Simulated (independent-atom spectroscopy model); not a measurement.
Model calculation of the angle-resolved photoelectron peak ratio of a uniform film on a substrate, with effective attenuation lengths from TPP-2M inelastic mean free paths (nominal band gaps) corrected for elastic scattering by the single-scattering albedo, Dirac-Hartree-Slater cross sections, magic-angle geometry in the dipole approximation. Angles are from the surface normal. Film CuO (5.62 g/cm³) on Si (2.33 g/cm³), photon energy 1486.7 eV, peaks Cu 2p3/2 (film) and Si 2s (substrate).

Attenuation lengths: 0.986 nm for the film peak in the film, 2.06 nm for the substrate peak in the film and 2.75 nm in the substrate.

Q: The model is R = R∞·[1 − exp(−d/(L_f cos θ))]/exp(−d/(L_s cos θ)), with L_f and L_s the lengths of the film and substrate peaks in the film, and R∞ = 5.317 the ratio of the two bulk signals. How thick is the film?

| emission angle (°) | film/substrate ratio |
| --- | --- |
| 0 | 3.35 |
| 10 | 3.41 |
| 20 | 3.57 |
| 30 | 3.88 |
| 40 | 4.41 |
| 45 | 4.79 |
| 50 | 5.30 |
| 55 | 5.98 |

A: d = 0.62 nm. At normal emission 1 − exp(−d/L_f) = 0.467 and exp(−d/L_s) = 0.740, which gives R ≈ 3.35.
